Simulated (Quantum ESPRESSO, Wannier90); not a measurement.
## MoSe2 monolayer, plane waves to Wannier functions

Structure: Materials Project mp-1018807, symmetrised, not relaxed again. Computed values, not measurements, from PBEsol: Quantum ESPRESSO (norm-conserving PseudoDojo potentials, cutoff 69 Ry, no spin polarisation, no spin-orbit coupling) on a Γ-centred 12×12×1 mesh, then Wannier90. Density: 12×12×1 mesh, cold smearing 0.01 Ry. The layer is cut from the bulk entry, unrelaxed, and repeats every 17.3 Å along c. Spin-orbit coupling, left out, would split the p-like bands by a few tenths of an eV.

Input w.win:

```
num_bands = 21
num_wann = 11
exclude_bands = 1-16
num_iter = 0
conv_tol = 1.0e-6
conv_window = 4
dis_num_iter = 1000
dis_conv_tol = 1.0e-6
dis_froz_max = 4.00
write_hr = true
write_u_matrices = true
begin projections
Mo: d
Se: p
end projections
begin unit_cell_cart
ang
    3.3260399420    0.0000000000    0.0000000000
   -1.6630199710    2.8804350838    0.0000000000
    0.0000000000    0.0000000000   17.3060629940
end unit_cell_cart
begin atoms_frac
Mo   0.0000000000  0.0000000000  0.0000000000
Se  -0.3333333333  0.3333333333 -0.0955174783
Se  -0.3333333333  0.3333333333  0.0955174783
end atoms_frac
mp_grid = 12 12 1
begin kpoints
0.0000000000 0.0000000000 0.0000000000
0.0000000000 0.0833333333 0.0000000000
0.0000000000 0.1666666667 0.0000000000
... (141 more lines: the 12x12x1 mesh through Gamma)
end kpoints
```

On the energy scale of pw.x, whose zero is arbitrary, the valence-band maximum lies at 1.08 eV. Lines of w_hr.dat (R1 R2 R3 m n Re Im, eV) for R = 0 and one of the shortest lattice vectors, rounded to 0.01 eV, lines under 0.02 eV left out; orbitals in order: Mo1 dz2, Mo1 dxz, Mo1 dyz, Mo1 dx2-y2, Mo1 dxy, Se2 pz, Se2 px, Se2 py, Se3 pz, Se3 px, Se3 py.

```
    0    0    0    1    1     0.80     0.00
    0    0    0    6    1     0.55     0.00
    0    0    0    7    1    -0.55     0.00
    0    0    0    8    1     0.32     0.00
    0    0    0    9    1    -0.55     0.00
    0    0    0   10    1    -0.55     0.00
    0    0    0   11    1     0.32     0.00
    0    0    0    2    2     1.65     0.00
    0    0    0    6    2    -0.84     0.00
    0    0    0    7    2    -0.94     0.00
    0    0    0    8    2     0.84     0.00
    0    0    0    9    2    -0.84     0.00
    0    0    0   10    2     0.94     0.00
    0    0    0   11    2    -0.84     0.00
    0    0    0    3    3     1.65     0.00
    0    0    0    6    3     0.48     0.00
    0    0    0    7    3     0.84     0.00
    0    0    0    8    3     0.03     0.00
    0    0    0    9    3     0.48     0.00
    0    0    0   10    3    -0.84     0.00
    0    0    0   11    3    -0.03     0.00
    0    0    0    4    4     0.96     0.00
    0    0    0    6    4    -0.33     0.00
    0    0    0    7    4     0.20     0.00
    0    0    0    8    4     0.79     0.00
    0    0    0    9    4     0.33     0.00
    0    0    0   10    4     0.20     0.00
    0    0    0   11    4     0.79     0.00
    0    0    0    5    5     0.96     0.00
    0    0    0    6    5     0.57     0.00
    0    0    0    7    5     0.56     0.00
    0    0    0    8    5     0.20     0.00
    0    0    0    9    5    -0.57     0.00
    0    0    0   10    5     0.56     0.00
    0    0    0   11    5     0.20     0.00
    0    0    0    1    6     0.55     0.00
    0    0    0    2    6    -0.84     0.00
    0    0    0    3    6     0.48     0.00
    0    0    0    4    6    -0.33     0.00
    0    0    0    5    6     0.57     0.00
    0    0    0    6    6    -0.48     0.00
    0    0    0    9    6     1.14     0.00
    0    0    0    1    7    -0.55     0.00
    0    0    0    2    7    -0.94     0.00
    0    0    0    3    7     0.84     0.00
    0    0    0    4    7     0.20     0.00
    0    0    0    5    7     0.56     0.00
    0    0    0    7    7    -0.25     0.00
    0    0    0   10    7    -0.38     0.00
    0    0    0    1    8     0.32     0.00
    0    0    0    2    8     0.84     0.00
    0    0    0    3    8     0.03     0.00
    0    0    0    4    8     0.79     0.00
    0    0    0    5    8     0.20     0.00
    0    0    0    8    8    -0.25     0.00
    0    0    0   11    8    -0.38     0.00
    0    0    0    1    9    -0.55     0.00
    0    0    0    2    9    -0.84     0.00
    0    0    0    3    9     0.48     0.00
    0    0    0    4    9     0.33     0.00
    0    0    0    5    9    -0.57     0.00
    0    0    0    6    9     1.14     0.00
    0    0    0    9    9    -0.48     0.00
    0    0    0    1   10    -0.55     0.00
    0    0    0    2   10     0.94     0.00
    0    0    0    3   10    -0.84     0.00
    0    0    0    4   10     0.20     0.00
    0    0    0    5   10     0.56     0.00
    0    0    0    7   10    -0.38     0.00
    0    0    0   10   10    -0.25     0.00
    0    0    0    1   11     0.32     0.00
    0    0    0    2   11    -0.84     0.00
    0    0    0    3   11    -0.03     0.00
    0    0    0    4   11     0.79     0.00
    0    0    0    5   11     0.20     0.00
    0    0    0    8   11    -0.38     0.00
    0    0    0   11   11    -0.25     0.00
   -1   -1    0    1    1    -0.25     0.00
   -1   -1    0    4    1    -0.12     0.00
   -1   -1    0    5    1     0.33     0.00
   -1   -1    0    6    1     0.07     0.00
   -1   -1    0    8    1    -0.13     0.00
   -1   -1    0    9    1    -0.07     0.00
   -1   -1    0   11    1    -0.13     0.00
   -1   -1    0    3    2    -0.30     0.00
   -1   -1    0    7    2    -0.05     0.00
   -1   -1    0   10    2     0.05     0.00
   -1   -1    0    2    3     0.14     0.00
   -1   -1    0    3    3    -0.10     0.00
   -1   -1    0    6    3     0.02     0.00
   -1   -1    0    8    3     0.04     0.00
   -1   -1    0    9    3     0.02     0.00
   -1   -1    0   11    3    -0.04     0.00
   -1   -1    0    1    4    -0.23     0.00
   -1   -1    0    4    4     0.08     0.00
   -1   -1    0    5    4     0.49     0.00
   -1   -1    0    6    4     0.17     0.00
   -1   -1    0    8    4    -0.18     0.00
   -1   -1    0    9    4    -0.17     0.00
   -1   -1    0   11    4    -0.18     0.00
   -1   -1    0    1    5     0.27     0.00
   -1   -1    0    4    5     0.18     0.00
   -1   -1    0    5    5    -0.31     0.00
   -1   -1    0    1    6     0.07     0.00
   -1   -1    0    4    6    -0.09     0.00
   -1   -1    0    5    6    -0.15     0.00
   -1   -1    0    6    6    -0.25     0.00
   -1   -1    0    7    6     0.07     0.00
   -1   -1    0    8    6     0.03     0.00
   -1   -1    0   11    6     0.14     0.00
   -1   -1    0    1    7     0.11     0.00
   -1   -1    0    3    7     0.04     0.00
   -1   -1    0    4    7    -0.08     0.00
   -1   -1    0    5    7    -0.13     0.00
   -1   -1    0    7    7     0.17     0.00
   -1   -1    0    8    7     0.40     0.00
   -1   -1    0    9    7     0.12     0.00
   -1   -1    0   10    7     0.09     0.00
   -1   -1    0    1    8     0.07     0.00
   -1   -1    0    2    8     0.04     0.00
   -1   -1    0    3    8    -0.03     0.00
   -1   -1    0    4    8    -0.04     0.00
   -1   -1    0    5    8    -0.08     0.00
   -1   -1    0    6    8    -0.08     0.00
   -1   -1    0    7    8     0.53     0.00
   -1   -1    0    8    8     0.71     0.00
   -1   -1    0    9    8     0.07     0.00
   -1   -1    0   10    8    -0.09     0.00
   -1   -1    0   11    8     0.04     0.00
   -1   -1    0    1    9    -0.07     0.00
   -1   -1    0    4    9     0.09     0.00
   -1   -1    0    5    9     0.15     0.00
   -1   -1    0    8    9    -0.14     0.00
   -1   -1    0    9    9    -0.25     0.00
   -1   -1    0   10    9    -0.07     0.00
   -1   -1    0   11    9    -0.03     0.00
   -1   -1    0    1   10     0.11     0.00
   -1   -1    0    3   10    -0.04     0.00
   -1   -1    0    4   10    -0.08     0.00
   -1   -1    0    5   10    -0.13     0.00
   -1   -1    0    6   10    -0.12     0.00
   -1   -1    0    7   10     0.09     0.00
   -1   -1    0   10   10     0.17     0.00
   -1   -1    0   11   10     0.40     0.00
   -1   -1    0    1   11     0.07     0.00
   -1   -1    0    2   11    -0.04     0.00
   -1   -1    0    3   11     0.03     0.00
   -1   -1    0    4   11    -0.04     0.00
   -1   -1    0    5   11    -0.08     0.00
   -1   -1    0    6   11    -0.07     0.00
   -1   -1    0    7   11    -0.09     0.00
   -1   -1    0    8   11     0.04     0.00
   -1   -1    0    9   11     0.08     0.00
   -1   -1    0   10   11     0.53     0.00
   -1   -1    0   11   11     0.71     0.00
```
